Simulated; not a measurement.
Input and command of a calculation (plane waves; scalar-relativistic PAW potentials unless the input names others):

```yaml
crystal:
  lattice:
    - [-1.8211483544, 1.8211483544, 4.8852499905]
    - [1.8211483544, -1.8211483544, 4.8852499905]
    - [1.8211483544, 1.8211483544, -4.8852499905]
  atoms:
    - { symbol: Pb, position: [0.3454749082, 0.3454749082, 0.0] }
    - { symbol: Pb, position: [0.6545250918, 0.6545250918, 0.0] }
    - { symbol: W, position: [0.0, 0.0, 0.0] }
basis:
  ecutwfc: "600 eV"
kpoints:
  mp_grid: { grid: [16, 16, 16] }
hamiltonian:
  xc: pbesol
scf:
  occupations: { method: gaussian, width: 0.1 }
output:
  forces: true
  eigenvalues: true
  stress: true
```

```bash
dft run input.yaml --threads 1 --pin off --max-ram 2560MiB --backend cpu --events-out ev --progress --plain --runs-dir out
```

Abridged log:
```
Basis set: ecut = 600 eV, 2147 PW (Γ), FFT grids on a1+a3, a2+a3, a3, exchange–correlation on 60×60×90 points (8 copies of the dense FFT grid, shifted against one another)
Bands: 26, of which v1, the nominal top of the filled ones, is band 21 counted from 1 (20 counted from 0)
Symmetry: 16 space group operations
k-points: 349 of 4096
SCF iter   1: F=—  HF=-33763.655338 eV  |F-HF|=—  |Δ(HF+E_count)|=         —  Δρ=4.62e-3  dr2=1.46e-2  ethr=1.77e-3  ⟨swp⟩=6.5  Hψ=45438  notcnv=0
SCF iter   2: F=—  HF=-33763.652300 eV  |F-HF|=—  |Δ(HF+E_count)|=   3.04e-3  Δρ=2.20e-3  dr2=2.36e-3  ethr=3.47e-5  ⟨swp⟩=2.2  Hψ=14958  notcnv=0  defer=4
SCF iter   3: F=—  HF=-33763.651981 eV  |F-HF|=—  |Δ(HF+E_count)|=   3.19e-4  Δρ=6.91e-4  dr2=2.36e-4  ethr=5.62e-6  ⟨swp⟩=2.4  Hψ=14615  notcnv=0  defer=4
SCF iter   4: F=—  HF=-33763.651982 eV  |F-HF|=—  |Δ(HF+E_count)|=   1.15e-6  Δρ=1.32e-4  dr2=9.80e-6  ethr=5.62e-7  ⟨swp⟩=2.5  Hψ=14478  notcnv=0  defer=4
SCF iter   5: F=—  HF=-33763.651980 eV  |F-HF|=—  |Δ(HF+E_count)|=   1.83e-6  Δρ=3.29e-5  dr2=9.68e-7  ethr=2.33e-8  ⟨swp⟩=2.4  Hψ=13344  notcnv=0  defer=4
SCF iter   6: F=-33763.651980 eV  HF=-33763.651980 eV  |F-HF|=1.85e-8  |Δ(HF+E_count)|=   3.38e-8  Δρ=8.59e-6  dr2=4.54e-8  ethr=2.38e-10  ⟨swp⟩=9.4  Hψ=48353  notcnv=0
SCF 1 converged in 6 iterations: F = -33763.651980 eV  dr2 = 4.54e-8
SCF converged after 6 iterations
Free energy (F): -33763.651980 eV
Harris-Foulkes:  -33763.651980 eV  (|F-HF|=1.85e-8)
Internal energy: -33763.642871 eV  (E = F + TS)
E sigma→0 (E₀):  -33763.647426 eV
Entropy (-TS):   -0.009109 eV (-3.036 meV/atom)
Fermi energy:    16.072388 eV
--- Forces (eV/Å), atoms counted from 1 ---
  atom   1  Pb     0.00000000     0.00000000     0.00090877
  atom   2  Pb     0.00000000     0.00000000    -0.00090877
  atom   3  W      0.00000000     0.00000000     0.00000000
--- Stress (GPa, compression-positive) ---
       -0.002366       0.000000       0.000000
        0.000000      -0.002366       0.000000
        0.000000       0.000000       0.009822
  P = ⅓ Tr σ = 0.0017 GPa (0.017 kbar)
```

Apart from outputs, empty bands and the relaxation, which only the reference makes, the input differs from a reference run on usual settings in basis.ecutwfc: 420 → "600 eV". The reference, at the same geometry, ended its own course with pressure 0.00 GPa, largest force 0.001 eV/Å, no gap on the mesh. This run converged in 6 SCF iterations with an energy at zero smearing 0.66 meV/atom below the reference's, pressure 0.00 GPa, largest force 0.001 eV/Å, no gap on the mesh.

It took 30 s on 1 thread of Intel(R) Xeon(R) Platinum 8488C (Sapphire Rapids) (shared host), peak memory 0.96 GiB.